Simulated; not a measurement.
## Nb4CoS8: computed property card

Nb4CoS8:
```
CELL_PARAMETERS angstrom
      6.69368     0.00000     0.00000
     -3.34684     5.79690     0.00000
      0.00000     0.00000    11.97511
ATOMIC_POSITIONS crystal
  Nb 0.50698 0.49302 0.75000
  Nb 0.49302 0.50698 0.25000
  Nb 0.01396 0.50698 0.25000
  Nb 0.98604 0.49302 0.75000
  Nb 0.50698 0.01396 0.75000
  Nb 0.49302 0.98604 0.25000
  Nb 0.00000 0.00000 0.75000
  Nb 0.00000 0.00000 0.25000
  Co 0.00000 0.00000 0.50000
  Co 0.00000 0.00000 0.00000
  S  0.16665 0.83335 0.62099
  S  0.83335 0.16665 0.37901
  S  0.33331 0.16665 0.12099
  S  0.66669 0.83335 0.87901
  S  0.16665 0.33331 0.62099
  S  0.83335 0.66669 0.37901
  S  0.83335 0.16665 0.12099
  S  0.16665 0.83335 0.87901
  S  0.66669 0.83335 0.62099
  S  0.33331 0.16665 0.37901
  S  0.83335 0.66669 0.12099
  S  0.16665 0.33331 0.87901
  S  0.66667 0.33333 0.61669
  S  0.33333 0.66667 0.38331
  S  0.33333 0.66667 0.11669
  S  0.66667 0.33333 0.88331
```
The run is spin-polarised; directions of the spins, atom by atom: 0 0 0 0 0 0 0 0 ↑ ↓ 0 0 0 0 0 0 0 0 0 0 0 0 0 0 0 0.

Space group P6_3/mmc (No. 194); conventional cell a = b = 6.694 Å, c = 11.975 Å, α = β = 90.00°, γ = 120.00°.

Method: DFT-r²SCAN with PAW potentials. Structure relaxed to zero pressure with the same functional. Other levels are named where they apply.

### Cell and energy

- Volume per atom = 17.87 Å³
- Density = 4.91 g/cm³
- Formation energy from the elements (no fitted shifts) = -1.21 eV/atom

### Electronic structure

* **Electronic character**: metallic (no gap)
* **Density of states at the Fermi level**: 0.32 states/eV per atom (mean over ±0.08 eV)

### Magnetism

- Magnetic order: antiferromagnetic
- Net moment: 0.00 μB per atom

The workflow started from a Materials Project entry (that database holds measured and hypothetical structures alike); the Crystallography Open Database copy checked does not list it. Its standing as an ambient phase is unchecked. The r²SCAN relaxation kept the symmetry of its start, as lowered by the spin order; its stability against distortions is not shown here. Magnetic state: antiferromagnetic, chosen from 2 collinear starts compared on coarse meshes (ties went to the first, and starts can fall back to one state), not a proven ground state. Other orbital occupations within this spin state were not tried. No Hubbard U is applied. For itinerant 3d metals, meta-GGAs of the SCAN family and hybrids are commonly reported to give too large moments. The compound may be a true metal, but semilocal functionals without U, or a wrong spin order, can also close a gap. Point labels and valley counts follow the cell and symmetry of the run, lower than the named group. The references are the lowest solids computed at this level, not always the standard phases. Scalar-relativistic: spin–orbit coupling is off unless named, which matters more the heavier the elements.

Potentials: the later of the program's two PAW sets.
